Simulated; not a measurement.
SrGa$_{2}$Te$_{4}$:
```xyz
14
Lattice="3.3854 -5.8953 0.0000 3.3854 5.8953 0.0000 0.0000 0.0000 11.8444" Properties=species:S:1:pos:R:3 pbc="T T T"
Sr     3.3854     0.0000     8.8833
Sr     3.3854     0.0000     2.9611
Ga     3.3942     3.0533     0.0000
Ga     3.3765    -3.0533     0.0000
Ga     3.3942    -3.0533     5.9222
Ga     3.3765     3.0533     5.9222
Te     4.9793     0.9277     5.9222
Te     1.7914    -0.9277     5.9222
Te     4.9793    -0.9277     0.0000
Te     1.7914     0.9277     0.0000
Te     1.6927    -2.9476     2.0340
Te     1.6927    -2.9476     9.8104
Te     1.6927     2.9476     3.8882
Te     1.6927     2.9476     7.9562
```

Relaxed with r²SCAN.

### Question
Give Bader charges and basin volumes of the independent atoms, from the unnamed program at the r²SCAN level (PAW).

### Answer


```json
[
 {"atom": "Sr1", "Bader charge (e)": "+1.53", "Bader volume (Å³)": "21.7"},
 {"atom": "Ga3", "Bader charge (e)": "+0.72", "Bader volume (Å³)": "16.9"},
 {"atom": "Te7", "Bader charge (e)": "-0.74", "Bader volume (Å³)": "43.9"},
 {"atom": "Te11", "Bader charge (e)": "-0.74", "Bader volume (Å³)": "44.3"}
]
```

Space group Cccm. The first step of the workflow began from a Materials Project structure, measured or hypothetical; the Crystallography Open Database files this formula in space group No. 66, but the cells were not matched. Its standing as an ambient phase is unchecked. Symmetry was held in the r²SCAN relaxation; whether a distortion lowers the energy is not shown. Spin–orbit coupling is left out wherever it is not named.

Potentials: the later of the program's two PAW sets.
